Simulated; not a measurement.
## Be₃Ir: rigid cleavage

Level of theory: DFT PBEsol, scalar-relativistic, plane waves, PAW. Settings: plane waves to 420 eV, k-mesh 14×14×4 (Γ-centred), Gaussian smearing 0.15 eV. Spin–orbit coupling is left out, which can shift energies with elements as heavy as these. No spin polarisation. Energies are free energies at this smearing, counted from the undisturbed cell; pressure is positive in compression.

Zero of the scan (relaxed at this level; it needn't be the usual structure):

```
Be Ir
1.0
    -3.25182    0.00000    0.00000
     0.00000   -3.25182    0.00000
     0.00000    0.00000   14.41408
Be Ir
12 4
Direct
  0.50000 0.00000 0.31250
  0.00000 0.50000 0.06250
  0.50000 0.00000 0.81250
  0.00000 0.50000 0.56250
  0.00000 0.50000 0.31250
  0.50000 0.00000 0.06250
  0.00000 0.50000 0.81250
  0.50000 0.00000 0.56250
  0.50000 0.50000 0.43750
  0.00000 0.00000 0.18750
  0.50000 0.50000 0.93750
  0.00000 0.00000 0.68750
  0.00000 0.00000 0.43750
  0.50000 0.50000 0.18750
  0.00000 0.00000 0.93750
  0.50000 0.50000 0.68750
```

The cut lies on the cell's a–b face, a (0 0 1) plane (indices in the standard cell, whose axes needn't be the Cartesian ones shown) of area 10.57 Å², between layers 1.80 Å apart. Vector c is lengthened by d along the normal with the atoms' Cartesian places fixed: one unrelaxed cut a cell. The cell is metallic on the mesh throughout.

| d (Å) | energy (J/m²) | traction dE/dd (GPa) |
| --- | --- | --- |
| -0.30 | ? | ? |
| 0.00 | 0.00 | 0.0 |
| 0.25 | 0.36 | 25.4 |
| 0.50 | 1.13 | 34.4 |
| 0.75 | ? | ? |
| 1.00 | 2.81 | 30.1 |
| 1.50 | 4.05 | 19.6 |
| 2.00 | 4.81 | 10.6 |
| 3.00 | ? | ? |
| 4.50 | 5.40 | 0.1 |
| 6.00 | 5.41 | 0.0 |

**Question.** Give the withheld values.

**Answer.** energy (J/m²) at d (Å) = -0.30: 0.84; traction dE/dd (GPa) at d (Å) = -0.30: -61.3; energy (J/m²) at d (Å) = 0.75: 2.00; traction dE/dd (GPa) at d (Å) = 0.75: 34.3; energy (J/m²) at d (Å) = 3.00: 5.31; traction dE/dd (GPa) at d (Å) = 3.00: 1.9.

Cost: 11 runs of about 22 core-minutes in all, on Arm Neoverse V1 (shared hosts).